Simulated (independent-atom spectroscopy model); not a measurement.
Model calculation of the angle-resolved photoelectron peak ratio of a uniform film on a substrate, with effective attenuation lengths from TPP-2M inelastic mean free paths (nominal band gaps) corrected for elastic scattering by the single-scattering albedo, Dirac-Hartree-Slater cross sections, magic-angle geometry in the dipole approximation. Angles are from the surface normal. Film TiO₂ (4.07 g/cm³) on GaAs (5.32 g/cm³), photon energy 9251.7 eV, peaks Ti 1s (film) and As 2s (substrate).

Attenuation lengths: 6.48 nm for the film peak in the film, 10.8 nm for the substrate peak in the film and 11.0 nm in the substrate.

Q: The model is R = R∞·[1 − exp(−d/(L_f cos θ))]/exp(−d/(L_s cos θ)), with L_f and L_s the lengths of the film and substrate peaks in the film, and R∞ = 3.040 the ratio of the two bulk signals. How thick is the film?

```
emission angle (°)  film/substrate ratio
                 0                 0.448
                10                 0.455
                20                 0.477
                30                 0.518
                40                 0.588
                45                 0.638
                50                 0.703
                55                 0.791
```

A: d = 0.94 nm. At normal emission 1 − exp(−d/L_f) = 0.135 and exp(−d/L_s) = 0.917, which gives R ≈ 0.448.
